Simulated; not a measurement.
Phonons of Mo$_{2}$N (space group R-3m) at Γ, L = (0.5, 0.0, 0.0), F = (0.5, 0.5, 0.0), T = (0.5, 0.5, 0.5).

Mo$_{2}$N (space group R-3m)

```
Mo2N
1.0
    1.42956     0.82535     4.89646
   -1.42956     0.82535     4.89646
    0.00000    -1.65071     4.89646
Mo N
2 1
Direct
  0.24326   0.24326   0.24326
  0.75674   0.75674   0.75674
  0.00000   0.00000   0.00000
```

All values below come from LDA (plane waves to 420 eV, PAW, scalar-relativistic). DFPT wavenumbers on a 20×20×20 k mesh, in cm⁻¹ and rounded to 5; i marks imaginary ones, q is in fractions of the reciprocal vectors of the cell shown, and the three acoustic modes at Γ are left out. Mo2N is run without spin polarisation. Mo2N was relaxed with its symmetry unable to fall. This structure of Mo2N comes from the Materials Project and wasn't matched to a measured cell, so whether it has been observed is unchecked.

```tsv
q	wavenumbers (cm⁻¹)
Γ	145 (×2), 315, 415 (×2), 645
L = (0.5, 0.0, 0.0)	155, 165, 205, 225, 230, 270, 455, 530, 585
F = (0.5, 0.5, 0.0)	165, 175, 195, 200, 240, 280, 470, 540, 600
T = (0.5, 0.5, 0.5)	65 (×2), 135 (×2), 220, 235, 410 (×2), 630
```

The structure shows no imaginary mode at these points (lowest 65 cm⁻¹ at T = (0.5, 0.5, 0.5)); other wave vectors were not tested.

Highest mode: 645 cm⁻¹ at Γ.
